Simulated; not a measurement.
How far is this In2GaAs3 from the hull?

Computed with an electronic-structure code, DFT PBE, scalar-relativistic, plane waves, PAW. All cells share a 420 eV cutoff and Γ-centred k meshes spaced at most about 0.3 Å⁻¹ (about 0.25 or finer for metals, 2π included). No spin polarisation.

The zero of energy is the elements' standard structures at the same level; no fitted shifts are applied.

All energies are static (0 K, no zero-point motion). The reference form of As is held partly by dispersion forces, which this level lacks.

The competitors are the elements and 6 reference phases of this chemical system (from databases or known types: GaAs, In2GaAs3, In3Ga, InAs, InGa, InGaAs2), relaxed at the same level; other known phases may be missing.

The candidate was reached from: In and Ga ordered on wurtzite sites.

```cif
data_structure
_symmetry_space_group_name_H-M 'P6_3mc'
_symmetry_Int_Tables_number 186
_cell_length_a 4.2613
_cell_length_b 4.2613
_cell_length_c 21.0933
_cell_angle_alpha 90.000
_cell_angle_beta 90.000
_cell_angle_gamma 120.000
_cell_volume 331.71
loop_
_atom_site_label
_atom_site_type_symbol
_atom_site_symmetry_multiplicity
_atom_site_Wyckoff_symbol
_atom_site_fract_x
_atom_site_fract_y
_atom_site_fract_z
_atom_site_occupancy
In1 In 2 b 0.33333 0.66667 0.33080 1
In2 In 2 b 0.33333 0.66667 0.00303 1
Ga1 Ga 2 b 0.33333 0.66667 0.66685 1
As1 As 2 b 0.33333 0.66667 0.13045 1
As2 As 2 b 0.33333 0.66667 0.45747 1
As3 As 2 b 0.33333 0.66667 0.78540 1
```

The lowest competing mixture at this composition:

```json
{"phase": "GaAs", "space group": "F-43m (No. 216)", "source": "COD", "share of atoms": "0.3333", "ΔE_f (eV/atom)": "-0.352"}
{"phase": "InAs", "space group": "F-43m (No. 216)", "source": "Materials Project", "share of atoms": "0.6667", "ΔE_f (eV/atom)": "-0.244"}
```

Task: What are the hull's energy here, the candidate's formation energy and its margin?

Result: The hull lies at -0.280 eV/atom, the weighted sum of the last column. The candidate has -0.245 eV/atom, which is 35 meV/atom above it (36 meV/atom from unrounded values). The candidate matches no cell in the subsets of the Crystallography Open Database and the Materials Project at hand. Such a margin is small enough for a metastable phase. Whether it is a true minimum wasn't tested by phonons.
